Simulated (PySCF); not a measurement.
Data sheet of H3BF3N (SMILES FB(F)F.N)

| quantity | value | level | conditions |
|---|---|---|---|
| dipole moment | 6.15 D | CAM-B3LYP/def2-TZVP, PySCF | [1] |
| dipole moment | 5.99 D | PBE/def2-TZVP, PySCF | [1] |
| highest occupied level | -11.82 eV | CAM-B3LYP/def2-TZVP, PySCF | [1] |
| highest occupied level | -8.07 eV | PBE/def2-TZVP, PySCF | [1] |
| mean static polarisability | 25.1 bohr³ | CAM-B3LYP/def2-TZVP, PySCF | [1] |
| mean static polarisability | 26.7 bohr³ | PBE/def2-TZVP, PySCF | [1] |
| orbital gap | 12.34 eV | CAM-B3LYP/def2-TZVP, PySCF | [1] |
| orbital gap | 7.05 eV | PBE/def2-TZVP, PySCF | [1] |

[1] gas phase, geometry PBE0-D3(BJ)/def2-SVP.

Read each number with its level of theory.
